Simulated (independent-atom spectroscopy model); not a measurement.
**Photoelectron survey of TiMn₂O₄**

Material: TiMn₂O₄, density 4.507 g/cm³ (from a cell in the Crystallography Open Database). Simulated survey. Each area is atoms × Dirac-Hartree-Slater cross section × dipole angular factor (unpolarised light) × TPP-2M mean free path, with flat transmission and tabulated elemental binding energies, so there are no chemical shifts. The TPP-2M gap parameter is set to 0, which shortens the paths if the solid is an insulator. Listed are full shells bound by more than 14 eV, with kinetic energy above 150 eV and area above 1 % of the strongest (a doublet is listed only if both partners pass the cuts on binding and kinetic energy, and then whole if its stronger partner passes 1 %); Auger lines and the 2s levels of N, O and F are left out, and shallow levels are bands in real solids.

Conditions: photon energy 1486.7 eV, 45° between source and analyser.

```
binding energy (eV)  assignment  relative intensity
               32.6       Ti 3p                 6.9
               47.2       Mn 3p                23.7
               58.7       Ti 3s                 3.6
               82.3       Mn 3s                10.2
              453.8    Ti 2p3/2                33.5
              460.2    Ti 2p1/2                17.2
              532.0        O 1s                65.7
              560.9       Ti 2s                18.1
              638.7    Mn 2p3/2               100.0
              649.9    Mn 2p1/2                51.4
              769.1       Mn 2s                39.0
```
